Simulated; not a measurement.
An unnamed-code run. Input:

Unnamed-code input:
```yaml
crystal:
  lattice:
    - [2.9856022603, 0.0, 0.0]
    - [0.0, 2.9856022603, 0.0]
    - [0.0, 0.0, 2.9856022603]
  atoms:
    - { symbol: Ti, position: [0.0, 0.0, 0.0] }
    - { symbol: Co, position: [0.5, 0.5, 0.5] }
  # started spin-polarised, with moments on both sites (values omitted); ended ferromagnetic
kpoints:
  mp_grid: { grid: [14, 14, 14] }
  band_path:
    path:
      - [[0.0, 0.0, 0.0], [0.0, 0.5, 0.0], [0.5, 0.5, 0.0], [0.0, 0.0, 0.0], [0.5, 0.5, 0.5], [0.0, 0.5, 0.0]]  # Γ-X-M-Γ-R-X
      - [[0.5, 0.5, 0.5], [0.5, 0.5, 0.0]]  # R-M
    npoints: 18
basis: { xc_grid: 2 }
hamiltonian:
  xc: pbe
  pseudopotentials: { kind: paw }
magnetization: { spin_polarized: true }
scf:
  n_extra_bands: 9
  convergence: { dr2_threshold: 0.0000000001 }
  occupations: { method: gaussian, width: 0.1 }
checkpoint: { write: metal.run }
output:
  forces: true
  stress: true
  eigenvalues: true
  cutoff_correction: 700 eV
  dos:
    e_range: [-15.0, 12.0]
    de: 0.05
    nscf_kmesh: { grid: [21, 21, 21] }
    projected: { site_lists: { cell: [Co, Ti] } }
```

Output (shortened):

```
Pseudopotentials: kind: paw
Pseudopotential: Ti, paw, valence charge 12
Pseudopotential: Co, paw, valence charge 17
Functional definition: PBE
Crystal: 2 atoms, lattice volume = 26.613 Å³
Basis set: ecut = 420 eV, 485 PW (Γ), exchange–correlation on 40×40×40 points (8 copies of the dense FFT grid, shifted against one another)
Bands: 24, of which v1, the nominal top of the filled ones, is band 15 counted from 1 (14 counted from 0)
Symmetry: 48 space group operations
Space group: Pm-3m (ITA 221), of the structure as read, at distance tolerance 3.0e-5 Å
k-points: 120 of 2744
Initial density: superposition of atomic densities (chi_scale 0.1, normalization cell)
Initial wavefunctions: pseudopotential atomic-orbital guess
Eigensolver: davidson
Functional: x = pbe(κ = 0.804, μ = 0.2195149727645171), c = pbe(β = 0.06672455060314922)
SCF iter   1: F=—  HF=-7626.789080 eV  |F-HF|=—  |Δ(HF+E_count)|=         —  Δρ=7.30e-2 (↑4.07e-2 ↓7.30e-2)  dr2=2.24e0  dr2_m=1.28e-1  M=0.935 μB ∫|m|=1.181 μB  β_m=0.30  ethr=3.10e-3  ⟨swp⟩=4.2  Hψ=21481  notcnv=0  defer=39
Mixer restart at iter 1: flushing history
all-band conjugate gradients solve this SCF's bands
preconditioner: auto → none
SCF iter   2: F=—  HF=-7625.984531 eV  |F-HF|=—  |Δ(HF+E_count)|=   8.05e-1  Δρ=3.30e-2 (↑2.88e-2 ↓3.30e-2)  dr2=8.71e-1  dr2_m=6.86e-2  M=0.928 μB ∫|m|=1.173 μB  β_m=0.39  ethr=3.10e-3  ⟨swp⟩=2.7  Hψ=10370  notcnv=0  defer=764
SCF iter   3: F=—  HF=-7626.235194 eV  |F-HF|=—  |Δ(HF+E_count)|=   2.51e-1  Δρ=2.37e-2 (↑7.46e-3 ↓2.37e-2)  dr2=1.12e-1  dr2_m=2.68e-2  M=0.909 μB ∫|m|=1.194 μB  β_m=0.39  ethr=3.00e-3  ⟨swp⟩=2.4  Hψ=9184  notcnv=0  defer=764
SCF iter   4: F=—  HF=-7626.397129 eV  |F-HF|=—  |Δ(HF+E_count)|=   1.62e-1  Δρ=1.14e-2 (↑1.14e-2 ↓7.68e-3)  dr2=3.75e-2  dr2_m=7.06e-3  M=0.912 μB ∫|m|=1.167 μB  β_m=0.58  ethr=3.87e-4  ⟨swp⟩=2.0  Hψ=9111  notcnv=0  defer=784
SCF iter   5: F=—  HF=-7626.576490 eV  |F-HF|=—  |Δ(HF+E_count)|=   1.79e-1  Δρ=9.16e-3 (↑9.12e-3 ↓9.16e-3)  dr2=5.91e-2  dr2_m=5.62e-4  M=0.903 μB ∫|m|=1.138 μB  β_m=0.79  ethr=1.29e-4  ⟨swp⟩=2.0  Hψ=8427  notcnv=0  defer=783
SCF iter   6: F=—  HF=-7626.623331 eV  |F-HF|=—  |Δ(HF+E_count)|=   4.68e-2  Δρ=3.20e-3 (↑2.02e-3 ↓3.20e-3)  dr2=5.36e-3  dr2_m=1.32e-4  M=0.892 μB ∫|m|=1.118 μB  β_m=0.90  ethr=1.29e-4  ⟨swp⟩=2.1  Hψ=8770  notcnv=0  defer=783
SCF iter   7: F=—  HF=-7626.626545 eV  |F-HF|=—  |Δ(HF+E_count)|=   3.21e-3  Δρ=4.87e-4 (↑2.78e-4 ↓4.87e-4)  dr2=1.07e-4  dr2_m=3.68e-6  M=0.887 μB ∫|m|=1.110 μB  β_m=0.89  ethr=1.85e-5  ⟨swp⟩=2.1  Hψ=9078  notcnv=0  defer=783
SCF iter   8: F=—  HF=-7626.626585 eV  |F-HF|=—  |Δ(HF+E_count)|=   3.99e-5  Δρ=2.47e-4 (↑5.96e-5 ↓2.47e-4)  dr2=7.87e-6  dr2_m=5.12e-6  M=0.887 μB ∫|m|=1.107 μB  β_m=0.95  ethr=3.69e-7  ⟨swp⟩=2.0  Hψ=8272  notcnv=0  defer=783
SCF iter  15: F=-7626.626586 eV  HF=-7626.626586 eV  |F-HF|=2.64e-11  |Δ(HF+E_count)|=  8.19e-12  Δρ=1.90e-7 (↑1.38e-7 ↓1.90e-7)  dr2=2.61e-11  dr2_m=1.74e-13  M=0.887 μB ∫|m|=1.106 μB  ethr=1.00e-12  ⟨swp⟩=6.9  Hψ=22341  notcnv=0
SCF 1 converged in 15 iterations: F = -7626.626586 eV  dr2 = 2.61e-11
NSCF: frozen V_eff on 110 k-points
NSCF: frozen V_eff on 286 k-points
SCF converged after 15 iterations
Magnetization: 0.8867 μB (14.9433 up, 14.0567 down)
Absolute magnetization: 1.1113 μB (∫|ρ↑−ρ↓|, with the PAW one-centre terms)
Spin contamination: 0.0734 ħ² per cell (⟨S²⟩ above its minimum at these occupations)
Per-site moments (μB) at R_I (Å): [(-0.03232448042895146, 1.0665630537441166), (0.9889749638142584, 1.0665630537441166)]
Free energy (F): -7626.626586 eV
Harris-Foulkes:  -7626.626586 eV  (|F-HF|=2.64e-11)
Internal energy: -7626.617087 eV  (E = F + TS)
E sigma→0 (E₀):  -7626.621836 eV
Entropy (-TS):   -0.009499 eV (-4.750 meV/atom)
Estimated correction to a cutoff of 700 eV: -0.005482 eV
Fermi energy:    16.651867 eV
--- Per-component energies (eV) ---
  E_band       = -404.773307
  E_kinetic    = 729.209956
  E_local      = -3882.156387  (includes V_loc(G=0)·N_el)
  E_nonlocal   = 459.836614
  E_hartree    = 1638.610980
  E_xc         = -257.691216
  E_vxc        = -328.745013  (∫ρ·V_xc dr)
  E_paw        = -2562.738611  (= ΣΔE_a)
  E_vpaw       = -660.140353  (= ΣTr[D̂ρ^β])
  E_aug_tail   = 0.000175  (compensation charges beyond the density's cutoff)
  E_ewald      = -3751.688597
  E_smearing   = -0.009499  (= −TS)
  E_closure    = 0.000000  (closes the sum)
  Σ components = -7626.626586   (vs F -7626.626586, Δ=0.00e0)
  [band-id]    e_kinetic+e_local+e_nonlocal+2·e_hartree+e_vxc+e_vpaw+e_augmentation_tail = -404.773048   (vs E_band -404.773307, Δ=2.59e-4)
--- Forces (eV/Å), atoms counted from 1 ---
  atom   1  Ti     0.00000000     0.00000000     0.00000000
  atom   2  Co     0.00000000     0.00000000     0.00000000
  max |Σ_I F_I| component: 0.0 eV/Å
--- Stress (GPa, compression-positive) ---
       -0.008047       0.000000       0.000000
        0.000000      -0.008047       0.000000
        0.000000       0.000000      -0.008047
  P = ⅓ Tr σ = -0.0080 GPa (-0.080 kbar)
  The stress holds the Pulay correction. Without it, at fixed plane waves, as pw.x and ABINIT print it: P = -0.0911 GPa
  The stress includes an estimate of the error left by incomplete SCF convergence (largest component -0.0002 GPa).
--- Band table (eV; the first three rows and the last of 240) ---
  k-point 0 ↑: bands = ["-79.1046", "-42.3664", "-42.3664", "-42.3664", "-40.4230", "-16.5322", "-16.5322", "-16.5322", "8.9403", "12.4447", "12.4447", "14.7679", "14.7679", "14.7679", "17.1447", "17.1447", "19.3523", "19.3523", "19.3523", "25.5204", "25.5204", "25.5204", "31.9346", "31.9346"]
  k-point 1 ↑: bands = ["-79.1046", "-42.3681", "-42.3663", "-42.3663", "-40.4209", "-16.5474", "-16.5311", "-16.5311", "9.0416", "12.4843", "12.4894", "14.7601", "14.7601", "14.7839", "17.1013", "17.1626", "19.2132", "19.2132", "19.3324", "25.0229", "25.7600", "25.7600", "31.8794", "32.2609"]
  k-point 2 ↑: bands = ["-79.1044", "-42.3726", "-42.3661", "-42.3661", "-40.4150", "-16.5900", "-16.5281", "-16.5281", "9.3401", "12.5998", "12.6135", "14.7392", "14.7392", "14.8295", "16.9746", "17.2003", "18.8600", "18.8600", "19.2757", "23.8935", "26.4153", "26.4153", "31.7191", "32.7889"]
  k-point 119 ↓: bands = ["-77.9330", "-41.2446", "-41.2446", "-41.2446", "-40.3506", "-16.7803", "-16.7803", "-16.7803", "14.3391", "14.3391", "14.3391", "14.5506", "14.5506", "14.5506", "16.7419", "16.7419", "19.8132", "19.8132", "23.7919", "25.0122", "25.0122", "25.0122", "26.4313", "26.4313"]
  band table: 24 of 24 bands, residual norms ≤ 1.0e-3 eV
```

Cost: around 30 core-seconds (rough) on shared cores.

The PBE relaxation kept the symmetry of its start. The final state is ferromagnetic, chosen from 3 collinear starts compared on coarse meshes (ties went to the first, and starts can fall back to one state), not a proven ground state.

Potentials: the later of the program's two PAW sets.

The unnamed code is a plane-wave DFT program.
